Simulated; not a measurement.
An input:

Input:
```yaml
crystal:
  lattice:
    - [3.1849476581, -2.037829656, 0.0]
    - [3.1849476581, 2.037829656, 0.0]
    - [0.0, 0.0, 8.1919082759]
  atoms:
    - { symbol: Cl, position: [0.6219683556, 0.3780316444, 0.3932365683] }
    - { symbol: Cl, position: [0.8780316444, 0.1219683556, 0.8932365683] }
    - { symbol: Cl, position: [0.1219683556, 0.8780316444, 0.1067634317] }
    - { symbol: Cl, position: [0.3780316444, 0.6219683556, 0.6067634317] }
kpoints:
  mp_grid: { grid: [8, 8, 4] }
hamiltonian:
  xc: r2scan
  dispersion: d4
  pseudopotentials: { kind: paw }
scf:
  occupations: { method: gaussian, width: 0.01 }
relax:
  f_tol: 0.01
  max_steps: 60
  cell: { stress_tol: 0.008 }
output: { eigenvalues: true }
```

How many symmetry operations and irreducible k-points will the run report?

8 operations, 63 of 256 k-points.

With a cutoff of 500 eV, how many plane waves at Γ?

2717.

It took about 40 core-seconds (a rough figure) on shared server cores.

Space group Cmce (molecular I2 type). The cell was relaxed with r²SCAN+D4 under the symmetry of its start. The substance is a gas or liquid at ambient conditions; this is its low-temperature solid.

Potentials: the later of the program's two PAW sets.

The program is a plane-wave DFT code.
